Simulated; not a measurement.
A relaxed structure of Co. These are PBEsol (plane waves to 420 eV, PAW, scalar-relativistic) values and carry that method's errors.

```
CELL_PARAMETERS angstrom
      2.45724     0.00000     0.00000
     -1.22862     2.12803     0.00000
      0.00000     0.00000     3.96863
ATOMIC_POSITIONS crystal
  Co 0.33333 0.66667 0.25000
  Co 0.66667 0.33333 0.75000
```

### Question
Find the space group and the Wyckoff positions (tolerance 0.01 Å).

### Answer
Space group P6₃/mmc (No. 194); a = b = 2.457 Å, c = 3.969 Å, α = β = 90.00°, γ = 120.00°

| atom | site | symmetry | x | y | z |
|---|---|---|---|---|---|
| Co | 2c | -6m2 | 0.3333 | 0.6667 | 0.2500 |

This is the hcp (Mg type).

### Question
Give the shortest distances between elements (the closest pairs, up to four, under 3.6 Å).

### Answer
Co–Co 2.44 Å.

| Item | Result |
|---|---|
| Volume per atom | 10.38 Å³ |
| Band gap | no gap (metallic) |
| Density of states at the Fermi level | about 0.83 states/eV/atom (0.05 eV Fermi–Dirac broadening, 22×22×12 k-mesh) |
| Magnetic moment | net 1.58 μB/atom, ferromagnetic |

Spin state reached: ferromagnetic (net 1.58 μB/atom), from parallel starting moments; other spin orders were not run from this start.

It was reached from a disturbed copy of a Fmmm (No. 69) cell, against which it lies -0.36 eV/atom.
